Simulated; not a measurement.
MgIn2S4 (as an ordered normal spinel, all Mg on tetrahedral sites, space group No. 227; the real compound is largely inverse) at seven volumes, plane-wave PAW LDA, atoms relaxed at each in a fixed cubic cell. One row is withheld.

```csv
V (Å³/atom),P (GPa),gap on the k-mesh (eV)
19.693,?,?
20.343,5.31,1.61
20.992,2.43,1.63
21.641,-0.01,1.64
22.290,-2.08,1.64
22.940,-3.83,1.53
23.589,-5.31,1.37
```

Task: Fit the shown pressures and predict the withheld one.

Result: P = (3/2)B₀(x^(7/2) − x^(5/2))[1 + (3/4)(B′ − 4)(x − 1)] with x = (V₀/V)^(2/3). Least squares on the six rows gives V₀ = 21.638 Å³/atom, B₀ = 74.8 GPa, B′ = 4.54. At V = 19.693, x = 1.0648 and P = 8.73 GPa. The run itself gave 8.71 GPa.

Task: Do the same for the gap.

Result: A parabola in y = ln(V/V₀) gives E_g = 1.66 + (-0.7)y + (-29)y² eV; at y = -0.0942 that is 1.47 eV. The run gave 1.59 eV, so one smooth curve does not hold; the edges may move to other bands or points.

Space group Fd-3m (spinel). The workflow started from a Materials Project entry (that database holds measured and hypothetical structures alike); the Crystallography Open Database files this formula in space group No. 227, but the cells were not matched. Whether it is the stable phase at ambient conditions was not checked. Symmetry was held in the LDA relaxation; of distortions, only those at the zone centre were tested. Scalar-relativistic: spin–orbit coupling is off unless named, which matters more the heavier the elements.

Potentials: the later of the program's two PAW sets.
